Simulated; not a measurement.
Two-dimensional Ta, first-principles data

Ta:
```yaml
crystal:
  lattice:
    - [2.71418, 0.00000, 0.00000]
    - [-1.35709, 2.35055, 0.00000]
    - [0.00000, 0.00000, 26.00000]
  atoms:
    - { symbol: Ta, position: [0.00000, 0.00000, 0.50000] }
```
Free-standing layer in the xy plane with vacuum along z and no interaction between images.

Method: plane-wave PAW r²SCAN+D4. Lattice and atoms are relaxed at this level; other levels are named.

**Structure**

```
Property                                    Result
-------------------------------------  -----------
In-plane lattice                       a = 2.714 Å
Distance between the outermost nuclei       0.00 Å
```

**Electronic structure**

```
Property                         Value
----------------------------  --------
Electronic character          metallic
Work function                  5.24 eV
Gap with spin–orbit coupling      none
```

Space group P6/mmm (flat triangular-type). The layer was typed in or built on a layer type; whether it exists free-standing was not checked. It is flat by the symmetry kept. Symmetry was held in the r²SCAN+D4 relaxation; whether a distortion lowers the energy is not shown. The workflow began spin-polarised and lost its moments. The cell computed holds one atom, so no antiferromagnetic order was within reach. The pairwise dispersion correction was not fitted to metals. Spin–orbit coupling is left out wherever it is not named.

Potentials: the later of the program's two PAW sets.
